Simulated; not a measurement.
Stress against strain in ScSi₂

```
CELL_PARAMETERS angstrom
3.66000 0.00000 0.00000
-1.83000 3.16965 0.00000
0.00000 0.00000 3.87000
ATOMIC_POSITIONS crystal
Sc 0.00000 0.00000 0.00000
Si 0.33333 0.66667 0.50000
Si 0.66667 0.33333 0.50000
```

Atom numbers follow the list: Sc1, Si2, Si3.

The cell comes from COD entry 1538810, which wasn't checked; take it as a given geometry.

Spin polarisation is left out, and whether a magnetic state lies lower isn't shown here.

Level of theory: DFT, PBEsol, all-electron LAPW, scalar-relativistic.

Numerical set-up: a Γ-centred 13×13×11 k mesh, Fermi–Dirac smearing of 0.05 eV, basis error target 1 meV/atom, no spin polarisation.

The strain is applied along the Cartesian axes of the cell as listed (the other components stay zero). Fractional coordinates are held (clamped ions).

σ is the change of stress from the unstrained cell, whose pressure is 21.7 GPa (positive in compression); in σ tension is positive, so slopes are stress–strain coefficients at that pressure. In a metal the k mesh adds noise.

Only quantities that a quadratic follows smoothly over the whole series are listed; rougher ones are left out.

```csv
εzz,σzz (GPa),σxx (GPa)
-0.0200,-3.18,-1.94
-0.0100,-1.53,-0.95
0.0000,0.00,0.00
0.0200,2.99,1.73
```

(1) Fit the series and read off the stiffness at zero strain.

(2) One run, at εzz = 0.0100, is withheld. Predict its row.

Results:

(1) Least-squares fits y = p0 + p1 x + p2 x² to the rows give σzz (GPa): p1 = 154, p2 = -270; σxx (GPa): p1 = 91.8, p2 = -260. So C33 = 154 GPa and C13 = 92 GPa, for these axes.

(2) The fits give 1.53, 0.89; the run gave 1.50, 0.89.

Timing: 5 timed runs behind this (inputs of 3 atoms) took 35 to 49 s of wall time each (median 37 s), on one thread of Arm Neoverse V2. Launch command: `dft run input.yaml --threads 1 --pin off --max-ram 4096MiB --backend cpu --events-out ev --progress --plain --runs-dir out`. The hosts were shared, so the times are rough. The program was a development build.
